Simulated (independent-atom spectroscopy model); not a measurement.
Electron backscattering and penetration of CeAl₂

Material: CeAl₂, density 4.942 g/cm³ (from a cell in the Crystallography Open Database). Simulated by single-scattering Monte Carlo in a thick homogeneous target (6000 tracks per energy, so values carry statistical noise): Dirac partial-wave elastic cross sections of free atoms and continuous slowing down by the Joy-Luo formula, without straggling or secondary electrons. Tracks are followed down to 3 % of the beam energy or 100 eV, whichever is larger.

Beam tilt 45° from the normal.

| beam (keV) | backscatter coefficient | mean exit energy / beam energy | depth holding 99 % of tracks (nm) | median deposition depth (nm) | radius holding 90 % of exits (nm) |
| --- | --- | --- | --- | --- | --- |
| 3 | 0.42 | 0.72 | 94 | 25 | 53 |
| 5 | 0.43 | 0.74 | 200 | 55 | 120 |
| 25 | 0.47 | 0.76 | 2600 | 740 | 1500 |

Run: 1.1 s of CPU time on 1 thread of Intel(R) Xeon(R) Processor @ 2.60GHz (shared host), peak memory 0.87 GiB.
